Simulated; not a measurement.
Li2O (anti-fluorite), relaxed with PBE (plane waves, PAW): a = b = c = 4.626 Å, α = β = γ = 90.00°.

```
Quantity                         Result
-------------------------------  ------
gap (eV)                           4.98
ΔH_f (eV/atom)                    -1.83
B₀ by P(V) fit (GPa)               79.4
electron conductivity mass (mₑ)    0.52
```

Question: The same phase is relaxed and computed with r²SCAN in the same code. What are the cell and these values now?

Answer: a = 4.572 Å, b = 4.572 Å, c = 4.572 Å, α = 90.00°, β = 90.00°, γ = 90.00°.

gap (eV): 5.77
ΔH_f (eV/atom): -1.97
B₀ by P(V) fit (GPa): 87.1
electron conductivity mass (mₑ): 0.51

All cells were relaxed under the symmetry of their starts (and spin orders); stability against distortions was not tested throughout.

Potentials: the later of the program's two PAW sets.

The program is a plane-wave DFT code.

Formation energies count from the lowest solids of the elements computed at the same level, not from gases.
